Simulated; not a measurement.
A distorted cell of GaS (beta-GaS type, space group P6_3/mmc):

```
CELL_PARAMETERS angstrom
      3.63589     0.00000     0.00000
     -1.81794     3.14877     0.00000
      0.00000     0.00000    15.80958
ATOMIC_POSITIONS crystal
  Ga 0.33333 0.66667 0.17269
  Ga 0.66667 0.33333 0.67269
  Ga 0.66667 0.33333 0.82731
  Ga 0.33333 0.66667 0.32731
  S  0.33333 0.66667 0.60634
  S  0.66667 0.33333 0.10634
  S  0.66667 0.33333 0.39366
  S  0.33333 0.66667 0.89366
```

All values below come from r2SCAN+rVV10 (plane waves to 500 eV, PAW, scalar-relativistic). k mesh 11×11×3 (Γ-centred), Fermi-Dirac smearing 0.05 eV. Energies are smeared free energies. Compression counts positive. GaS was relaxed with its symmetry unable to fall.

Problem. What is the stress tensor (GPa)?

Solution. 
```
  -2.38     0.00     0.00
   0.00    -2.38     0.00
   0.00     0.00    -0.66
```
The pressure, a third of the trace, is -1.81 GPa.

Problem. It is the relaxed cell scaled evenly to V/V₀ = 1.048, atoms relaxed where free. What is its energy relative to the relaxed cell?

Solution. 6.1 meV/atom.

(Under strain, the slope of the energy per volume gives the stress and its curvature an elastic modulus.)
